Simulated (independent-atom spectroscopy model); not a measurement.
## X-ray reflectivity of CeO₂ / TiO₂ / In₂O₃ / GaN

Calculated: specular X-ray reflectivity by Parratt recursion with Névot-Croce roughness and Henke factors; no beam divergence or background; θ is the grazing angle of incidence, not 2θ. Photon energy 10000 eV; layers from the top.

| layer | density (g/cm³) | thickness (nm) | roughness of its top (nm) |
| --- | --- | --- | --- |
| CeO₂ | 6.39 | 2.08 | 0.57 |
| TiO₂ | 4.09 | 35 | 0.54 |
| In₂O₃ | 6.41 | 4.51 | 0.49 |
| GaN | 6.15 | substrate | 0.86 |

| θ (°) | log₁₀ R |
| --- | --- |
| 0.07 | -0.02 |
| 0.09 | -0.03 |
| 0.11 | -0.03 |
| 0.13 | -0.04 |
| 0.15 | -0.05 |
| 0.17 | -0.06 |
| 0.19 | -0.08 |
| 0.21 | -0.10 |
| 0.23 | -0.20 |
| 0.25 | -0.43 |
| 0.27 | -1.34 |
| 0.29 | -0.99 |
| 0.31 | -1.03 |
| 0.33 | -1.85 |
| 0.35 | -1.56 |
| 0.37 | -1.36 |
| 0.39 | -1.73 |
| 0.41 | -2.35 |
| 0.43 | -1.80 |
| 0.45 | -1.72 |
| 0.47 | -2.11 |
| 0.49 | -2.60 |
| 0.51 | -2.12 |
| 0.53 | -2.02 |
| 0.55 | -2.31 |
| 0.57 | -2.81 |
| 0.59 | -2.49 |
| 0.61 | -2.30 |
| 0.63 | -2.46 |
| 0.65 | -2.88 |
| 0.67 | -2.88 |
| 0.69 | -2.63 |
| 0.71 | -2.63 |
| 0.73 | -2.89 |
| 0.75 | -3.16 |
| 0.77 | -3.01 |
| 0.79 | -2.88 |
| 0.81 | -2.97 |
| 0.83 | -3.23 |
| 0.85 | -3.39 |
| 0.87 | -3.23 |
| 0.89 | -3.15 |
| 0.91 | -3.27 |
| 0.93 | -3.56 |
| 0.95 | -3.65 |
| 0.97 | -3.45 |
| 0.99 | -3.40 |
| 1.01 | -3.58 |
| 1.03 | -3.92 |
| 1.05 | -3.89 |
| 1.07 | -3.66 |
| 1.09 | -3.67 |
| 1.11 | -3.95 |
| 1.13 | -4.31 |
| 1.15 | -4.08 |
| 1.17 | -3.89 |
| 1.19 | -3.99 |
| 1.21 | -4.38 |
| 1.23 | -4.62 |
| 1.25 | -4.28 |

The reflectivity stays below one half from 0.25° on. Away from its ends the grid shows 12 minima deeper than 0.02 in log₁₀ R, and log₁₀ R is -4.3 at 1.25°.
